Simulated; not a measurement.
## Sb2Pt: Quadrupolar parameters

The cell is an entry of the Crystallography Open Database (COD), ions relaxed with PBE at fixed cell.

```xyz
12
Lattice="6.4410 0.0000 0.0000 0.0000 6.4410 0.0000 0.0000 0.0000 6.4410" Properties=species:S:1:pos:R:3 pbc="T T T"
Sb    2.4116    2.4116    2.4116
Sb    0.8089    4.0294    5.6321
Sb    5.6321    0.8089    4.0294
Sb    4.0294    5.6321    0.8089
Sb    4.0294    4.0294    4.0294
Sb    5.6321    2.4116    0.8089
Sb    0.8089    5.6321    2.4116
Sb    2.4116    0.8089    5.6321
Pt    0.0000    0.0000    0.0000
Pt    3.2205    0.0000    3.2205
Pt    3.2205    3.2205    0.0000
Pt    0.0000    3.2205    3.2205
```

Atoms are numbered from 1 in the order listed; like atoms form one site, named after its first atom.

All values are calculated (DFT, PBE, plane waves and PAW, scalar-relativistic, 420 eV cutoff, Γ-centred 5×5×5 k-points, Fermi–Dirac smearing 0.05 eV), not measured.

C_Q = eQV_zz/h, which is 24.18 MHz for Q = 1 b and V_zz = 10²¹ V/m²; η = (V_xx − V_yy)/V_zz. Directions are in the Cartesian axes of the cell vectors above, for the atom listed; none is given where the gradient is under 0.02 or η is above 0.95.

(1) Give the quadrupolar parameters of the distinct sites.

Answers

(1) 

```tsv
site	first atom	first shell	V_zz (10²¹ V/m²)	η	direction of V_zz (x, y, z)
Sb	1	3 Pt at 2.67 Å, 1 Sb at 2.80 Å	6.59	0.00	0.58 0.58 0.58
Pt	9	6 Sb at 2.67 Å	-6.98	0.00	0.58 0.58 0.58
```

An axis of threefold or higher order runs through Sb and Pt, so V_zz lies along it and η is zero.

At this cell the PBE pressure is 6 GPa, so with PBE the cell would grow if it were relaxed. The run finds no gap above 0.1 eV (a metal, or nearly one), so the gradients can move by 10 % or more with the k-mesh. Spin–orbit coupling is left out, which by the program's warning shifts gradients at and beside heavy atoms such as Pt by some per cent, and by up to a factor of two. With these PAW files V_zz is typically within 2 to 3 % of all-electron values, but misses above 10 % occur on Sb.

The run behind this (12 atoms in its input) took 68 s (wall time) on one thread of Intel Xeon Platinum 8259CL (Skylake/Cascade Lake), with a peak memory of 0.76 GiB. The command was `dft run input.yaml --threads 1 --pin off --max-ram 3072MiB --backend cpu --events-out ev --progress --plain --runs-dir out`. The host was shared, so the time is rough. The program was a development build.
